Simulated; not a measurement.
A run. Input:

Input:
```yaml
crystal:
  lattice:
    - [4.1571139267, 0.0, 0.0]
    - [0.0, 4.1571139267, 0.0]
    - [0.0, 0.0, 4.1571139267]
  atoms:
    - { symbol: B, position: [0.1951359513, 0.5, 0.5] }
    - { symbol: B, position: [0.8048640487, 0.5, 0.5] }
    - { symbol: B, position: [0.5, 0.1951359513, 0.5] }
    - { symbol: B, position: [0.5, 0.8048640487, 0.5] }
    - { symbol: B, position: [0.5, 0.5, 0.1951359513] }
    - { symbol: B, position: [0.5, 0.5, 0.8048640487] }
kpoints:
  mp_grid: { grid: [10, 10, 10] }
  band_path:
    path:
      - [[0.0, 0.0, 0.0], [0.0, 0.5, 0.0], [0.5, 0.5, 0.0], [0.0, 0.0, 0.0], [0.5, 0.5, 0.5], [0.0, 0.5, 0.0]]  # Γ-X-M-Γ-R-X
      - [[0.5, 0.5, 0.5], [0.5, 0.5, 0.0]]  # R-M
    npoints: 18
basis: { xc_grid: 2 }
hamiltonian:
  xc: pbe
  pseudopotentials: { paw: { folder: ./paw }, kind: paw }
scf:
  n_extra_bands: 12
  convergence: { dr2_threshold: 0.0000000001 }
  occupations: { method: gaussian, width: 0.05 }
checkpoint: { write: metal.run }
output:
  forces: true
  stress: true
  eigenvalues: true
  cutoff_correction: 700 eV
  dos:
    e_range: [-15.0, 12.0]
    de: 0.05
    nscf_kmesh: { grid: [15, 15, 15] }
    projected: { site_lists: { cell: [B] } }
```

Output (shortened):

```
Pseudopotential: B, paw, valence charge 3
Functional definition: PBE
Crystal: 6 atoms, lattice volume = 71.842 Å³
Basis set: ecut = 420 eV, 1365 PW (Γ), exchange–correlation on 60×60×60 points (8 copies of the dense FFT grid, shifted against one another)
Bands: 21, of which v1, the nominal top of the filled ones, is band 9 counted from 1 (8 counted from 0)
Symmetry: 48 space group operations
Space group: Pm-3m (ITA 221), of the structure as read, at distance tolerance 4.2e-5 Å
k-points: 56 of 1000
SCF iter   1: F=—  HF=-935.556974 eV  |F-HF|=—  |Δ(HF+E_count)|=         —  Δρ=8.66e-2  dr2=7.58e0  ethr=3.10e-3  ⟨swp⟩=6.3  Hψ=6021  notcnv=0  defer=111
preconditioner: auto → Kerker (q_TF=auto, 2.166 Å⁻¹)
SCF iter   2: F=—  HF=-933.738162 eV  |F-HF|=—  |Δ(HF+E_count)|=    1.82e0  Δρ=5.08e-2  dr2=3.23e0  ethr=3.10e-3  ⟨swp⟩=3.4  Hψ=2471  notcnv=0  defer=335
SCF iter   3: F=—  HF=-932.407734 eV  |F-HF|=—  |Δ(HF+E_count)|=    1.33e0  Δρ=1.26e-2  dr2=1.55e-1  ethr=3.10e-3  ⟨swp⟩=3.3  Hψ=1918  notcnv=0  defer=335
SCF iter   4: F=—  HF=-932.455330 eV  |F-HF|=—  |Δ(HF+E_count)|=   4.76e-2  Δρ=6.02e-3  dr2=3.18e-2  ethr=8.60e-4  ⟨swp⟩=2.4  Hψ=1887  notcnv=0  defer=342
SCF iter   5: F=—  HF=-932.457355 eV  |F-HF|=—  |Δ(HF+E_count)|=   2.03e-3  Δρ=1.34e-3  dr2=1.82e-3  ethr=1.77e-4  ⟨swp⟩=2.5  Hψ=1697  notcnv=0  defer=335
SCF iter   6: F=—  HF=-932.464865 eV  |F-HF|=—  |Δ(HF+E_count)|=   7.51e-3  Δρ=2.81e-4  dr2=7.91e-5  ethr=1.01e-5  ⟨swp⟩=2.9  Hψ=1643  notcnv=0  defer=335
SCF iter   7: F=—  HF=-932.465390 eV  |F-HF|=—  |Δ(HF+E_count)|=   5.26e-4  Δρ=8.23e-5  dr2=5.88e-6  ethr=4.39e-7  ⟨swp⟩=2.0  Hψ=1571  notcnv=0  defer=335
SCF iter   8: F=—  HF=-932.465420 eV  |F-HF|=—  |Δ(HF+E_count)|=   2.93e-5  Δρ=1.19e-5  dr2=7.85e-8  ethr=3.27e-8  ⟨swp⟩=2.0  Hψ=1433  notcnv=0  defer=335
SCF iter  10: F=-932.465421 eV  HF=-932.465421 eV  |F-HF|=1.15e-9  |Δ(HF+E_count)|=   1.03e-8  Δρ=3.65e-7  dr2=8.69e-11  ethr=1.00e-12  ⟨swp⟩=11.7  Hψ=8598  notcnv=0
SCF 1 converged in 10 iterations: F = -932.465421 eV  dr2 = 8.69e-11
NSCF: frozen V_eff on 110 k-points
NSCF: frozen V_eff on 120 k-points
SCF converged after 10 iterations
Free energy (F): -932.465421 eV
Harris-Foulkes:  -932.465421 eV  (|F-HF|=1.15e-9)
Internal energy: -932.462260 eV  (E = F + TS)
E sigma→0 (E₀):  -932.463840 eV
Entropy (-TS):   -0.003161 eV (-0.527 meV/atom)
Estimated correction to a cutoff of 700 eV: -0.005448 eV
Fermi energy:    1.989389 eV
--- Per-component energies (eV) ---
  E_band       = -41.159568
  E_kinetic    = 286.869848
  E_local      = -453.725765  (includes V_loc(G=0)·N_el)
  E_nonlocal   = 52.433919
  E_hartree    = 156.949053
  E_xc         = -192.180664
  E_vxc        = -224.970258  (∫ρ·V_xc dr)
  E_paw        = -469.106798  (= ΣΔE_a)
  E_vpaw       = -15.665594  (= ΣTr[D̂ρ^β])
  E_aug_tail   = 0.000035  (compensation charges beyond the density's cutoff)
  E_ewald      = -313.701887
  E_smearing   = -0.003161  (= −TS)
  E_closure    = 0.000000  (closes the sum)
  Σ components = -932.465421   (vs F -932.465421, Δ=0.00e0)
  [band-id]    e_kinetic+e_local+e_nonlocal+2·e_hartree+e_vxc+e_vpaw+e_augmentation_tail = -41.159710   (vs E_band -41.159568, Δ=-1.42e-4)
--- Forces (eV/Å), atoms counted from 1 ---
  atom   1  B      0.00212468     0.00000000     0.00000000
  atom   2  B     -0.00212468     0.00000000     0.00000000
  atom   3  B      0.00000000     0.00212468     0.00000000
  atom   4  B      0.00000000    -0.00212468     0.00000000
  atom   5  B      0.00000000     0.00000000     0.00212468
  atom   6  B      0.00000000     0.00000000    -0.00212468
  max |Σ_I F_I| component: 2.17e-18 eV/Å
--- Stress (GPa, compression-positive) ---
       -0.006681       0.000000       0.000000
        0.000000      -0.006681       0.000000
        0.000000       0.000000      -0.006681
  P = ⅓ Tr σ = -0.0067 GPa (-0.067 kbar)
--- Band table (eV; the first three rows and the last of 56) ---
  k-point 0: bands = ["-10.8635", "-3.0242", "-3.0242", "-3.0242", "-2.8944", "-1.6090", "-1.6090", "3.7331", "3.7331", "3.7331", "6.5944", "6.5944", "6.5944", "10.2989", "11.0436", "11.0436", "11.0436", "13.3347", "13.3347", "18.2522", "18.2522"]
  k-point 1: bands = ["-10.8394", "-3.6677", "-2.9834", "-2.9834", "-2.6022", "-1.5951", "-1.1706", "3.4108", "3.4108", "3.7410", "6.4749", "6.8929", "6.8929", "9.8808", "11.2312", "11.2312", "11.4675", "13.3357", "13.5902", "17.4150", "18.2303"]
  k-point 2: bands = ["-10.7738", "-4.3991", "-2.8697", "-2.8697", "-2.5060", "-1.5582", "-0.2934", "2.7501", "2.7501", "3.7619", "6.1862", "7.4601", "7.4601", "9.3230", "11.8093", "11.8093", "12.0274", "13.2011", "14.2770", "16.2857", "18.0997"]
  k-point 55: bands = ["-10.0951", "-4.6818", "-4.6818", "-4.6818", "-0.3896", "-0.3896", "-0.3896", "2.1202", "2.1202", "2.1202", "9.2102", "10.2951", "11.3793", "11.3793", "11.3793", "12.2306", "12.2306", "12.2306", "13.0346", "13.0346", "14.9721"]
```

Cost: very roughly 28 core-seconds on shared cores.

The start of the workflow was typed in or built on a structure type; neither database checked (COD, Materials Project) lists it. It is not the phase usual at ambient conditions (space group No. 166). The PBE relaxation kept the symmetry of its start; whether a distortion lowers the energy is not shown.

Potentials: the earlier of the program's two PAW sets.

The program is a plane-wave DFT code.
